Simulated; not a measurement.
PaPb3 (AuCu3-type structure)

Level of theory: DFT, PBEsol, scalar-relativistic, collinear spin; plane waves to 420 eV with PAW datasets, Γ-centred 8×8×8 mesh, 0.05 eV Gaussian smearing. The datasets are the program's generated set soft_2.

```
CELL_PARAMETERS angstrom
4.73634 0.00000 0.00000
0.00000 4.73634 0.00000
0.00000 0.00000 4.73634
ATOMIC_POSITIONS crystal
Pa 0.00000 0.00000 0.00000
Pb 0.00000 0.50000 0.50000
Pb 0.50000 0.50000 0.00000
Pb 0.50000 0.00000 0.50000
```

The structure was built from a prototype; whether the compound forms in it isn't claimed.

Magnetic state: non-magnetic, site spin moments none.

The cell has space group Pm-3m (read at 0.01 Å). In it the stress is 0.10, 0.10, 0.10, 0.00, 0.00, 0.00 GPa and the largest force component 0.000 eV/Å. Each change below starts from this cell, without further relaxation. Stress is in GPa, positive in compression, in the order xx, yy, zz, yz, xz, xy; energies are counted from the cell above and are free energies with the smearing's entropy, which match forces and stress in a metal.

Task: What happens when atom 3 (Pb) is moved by 0.02 Å along z?

Result: The energy changes by 1.0 meV per cell, and the force on it along the shift is -0.100 eV/Å (−F/u = 5.01 eV/Å²). Stress: 0.10, 0.10, 0.10, 0.00, 0.00, 0.00.
| atom | Fx (eV/Å) | Fy | Fz |
| --- | --- | --- | --- |
| Pa1 | 0.000 | 0.000 | 0.002 |
| Pb2 | 0.000 | 0.000 | 0.049 |
| Pb3 | 0.000 | 0.000 | -0.100 |
| Pb4 | 0.000 | 0.000 | 0.049 |
In a harmonic crystal the energy would rise by −½F·u = ½ × 5.01 × 0.02² eV = 1.0 meV, which matches.

Task: A single strain component, atoms carried along, gave the stress 1.17, 0.75, 0.75, 0.00, 0.00, 0.00. Which component, and about how large?

Result: An engineering strain of -1 % in xx; the energy changes by 4.1 meV per cell.

No spin–orbit coupling, a notable omission for heavy elements. The starting moments died out; a magnetic state reached from other starts isn't excluded.

Timing: 3 timed runs behind this (inputs of 4 atoms) took 12 to 16 s of wall time each, on 4 threads (processor not recorded). The program was a development build.
